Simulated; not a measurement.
A starting guess for GaSb:

```
CELL_PARAMETERS angstrom
      3.71549     0.00000     0.00000
     -1.85774     3.21771     0.00000
      0.00000     0.00000     3.62613
ATOMIC_POSITIONS crystal
  Ga 0.00000 0.00000 0.00000
  Sb 0.66667 0.33333 0.50000
```

**Question.** What pressure does PBEsol in a plane-wave PAW code find here?

**Answer.** 5.3 GPa.

**Question.** Cell and atoms are relaxed under the start's symmetry. What changes?

**Answer.** The volume grows by 10.2 % and the energy changes by -33 meV/atom; space group P-6m2. Structure at the end of this first relaxation, on a coarse k-mesh:
```
CELL_PARAMETERS angstrom
      3.91336     0.00000     0.00000
     -1.95668     3.38907     0.00000
      0.00000     0.00000     3.60294
ATOMIC_POSITIONS crystal
  Ga 0.00000 0.00000 0.00000
  Sb 0.66667 0.33333 0.50000
```

A made-up cell: these elements were put on the sites of a structure type; neither database checked (COD, Materials Project) lists it. It is not the phase usual at ambient conditions (space group No. 216). The cell was relaxed with PBEsol under the symmetry of its start; its stability against distortions is not shown here. Spin–orbit coupling is left out wherever it is not named.

Potentials: the earlier of the program's two PAW sets. The files were generated under PBE; for other functionals the program regenerates the frozen cores, and for LDA and PBEsol the local potential too.
